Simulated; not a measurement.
A starting guess for SiBW:

```xyz
6
Lattice="1.5308 -6.6709 0.0000 1.5308 6.6709 0.0000 0.0000 0.0000 2.9574" Properties=species:S:1:pos:R:3 pbc="T T T"
Si     1.5308    -2.6511     0.7393
Si     1.5308     2.6511     2.2180
B      1.5308     0.4488     2.2180
B      1.5308    -0.4488     0.7393
W      1.5308     5.4764     2.2180
W      1.5308    -5.4764     0.7393
```

Q: What pressure and largest force component does the unnamed program at the PBE level (PAW) find here?

A: 41.0 GPa and 3.70 eV/Å.

Q: Cell and atoms are relaxed under the start's symmetry. What changes?

A: The volume grows by 10.8 % and the energy changes by -242 meV/atom; space group Cmcm. Structure at the end of this first relaxation, on a coarse k-mesh:
```xyz
6
Lattice="1.5774 -6.7434 0.0000 1.5774 6.7434 0.0000 0.0000 0.0000 3.1446" Properties=species:S:1:pos:R:3 pbc="T T T"
Si     1.5774    -2.7386     0.7861
Si     1.5774     2.7386     2.3584
B      1.5774     0.4362     2.3584
B      1.5774    -0.4362     0.7861
W      1.5774     5.3600     2.3584
W      1.5774    -5.3600     0.7861
```

The start of the workflow was typed in or built on a structure type; neither database checked (COD, Materials Project) lists it. Whether it is the stable phase at ambient conditions was not checked. The PBE relaxation kept the symmetry of its start; its stability against distortions is not shown here. The run is not spin-polarised. Scalar-relativistic: spin–orbit coupling is off unless named, which matters more the heavier the elements.

Potentials: the earlier of the program's two PAW sets.
